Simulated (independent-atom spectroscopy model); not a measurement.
# X-ray reflectivity of Ir / InP

Model calculation of the specular X-ray reflectivity by Parratt recursion with Névot-Croce roughness and Henke factors; no beam divergence or background; θ is the grazing angle of incidence, not 2θ. Photon energy 10000 eV; layers from the top.

```
layer  density (g/cm³)  thickness (nm)  roughness of its top (nm)
   Ir            19.37            23.6                       0.94
  InP             4.81       substrate                       0.89
```

```tsv
θ (°)	log₁₀ R
0.08	-0.01
0.11	-0.02
0.14	-0.02
0.17	-0.03
0.2	-0.03
0.23	-0.04
0.26	-0.05
0.29	-0.06
0.32	-0.07
0.35	-0.09
0.38	-0.11
0.41	-0.17
0.44	-0.34
0.47	-0.83
0.5	-0.87
0.53	-1.60
0.56	-1.35
0.59	-1.42
0.62	-2.16
0.65	-2.10
0.68	-1.84
0.71	-2.12
0.74	-3.00
0.77	-2.62
0.8	-2.37
0.83	-2.61
0.86	-3.43
0.89	-3.37
0.92	-2.93
0.95	-3.02
0.98	-3.58
1.01	-4.42
1.04	-3.62
1.07	-3.49
1.1	-3.78
1.13	-4.70
1.16	-4.59
1.19	-4.09
1.22	-4.13
1.25	-4.59
1.28	-5.95
1.31	-4.96
1.34	-4.67
1.37	-4.83
1.4	-5.46
1.43	-6.60
1.46	-5.47
1.49	-5.31
1.52	-5.56
1.55	-6.39
1.58	-6.90
1.61	-6.08
1.64	-6.01
1.67	-6.34
1.7	-7.38
1.73	-7.36
1.76	-6.75
1.79	-6.75
1.82	-7.15
1.85	-8.45
```

The reflectivity stays below one half from 0.44° on. Away from its ends the grid shows 10 minima deeper than 0.02 in log₁₀ R, and log₁₀ R is -8.5 at 1.85°.
